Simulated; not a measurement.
## SrCl: balancing the decomposition

The calculation used an electronic-structure code, DFT PBE, scalar-relativistic, plane waves, PAW. All cells share a 420 eV cutoff and Γ-centred k meshes spaced at most about 0.3 Å⁻¹ (about 0.25 or finer for metals, 2π included). No spin polarisation.

Formation energies are uncorrected and refer to the elements' standard structures at the same level (Cl₂ as a molecule).

These are static total energies at zero pressure. In SrCl F-43m an odd number of electrons in the primitive cell allows no gap without spin; a larger cell or a magnetic state could open one. A magnetic state wasn't ruled out in cells without spin, among them SrCl F-43m.

A trial structure of SrCl (reached from: ZnSe type (F-43m); relaxed: space group F-43m (No. 216), a = 6.865 Å) has a formation energy of -1.568 eV/atom. At its composition the lowest mixture among the elements and 2 reference phases computed alike (others may be missing) consists of these:

```tsv
phase	source	ΔE_f (eV/atom)
Sr (solid)	element	0.000
SrCl2 (Fm-3m)	Materials Project	-2.541
```

**Question.** Write the balanced decomposition and find its energy per atom, per formula unit and per mole of formula units.

**Answer.** Balancing Sr and Cl gives 2 SrCl → Sr + SrCl2. The left side holds 4 atoms, and the products take 1/4 (Sr) and 3/4 (SrCl2) of them. The mixture therefore lies at 1/4 × (0.000) + 3/4 × (-2.541) = -1.906 eV/atom. The reaction energy is -1.906 − (-1.568) = -0.338 eV/atom. Times 2 atoms that is -0.676 eV per SrCl, and times 96.485 it is -65 kJ per mole of SrCl. Decomposition is downhill, so the trial structure is unstable against this mixture.
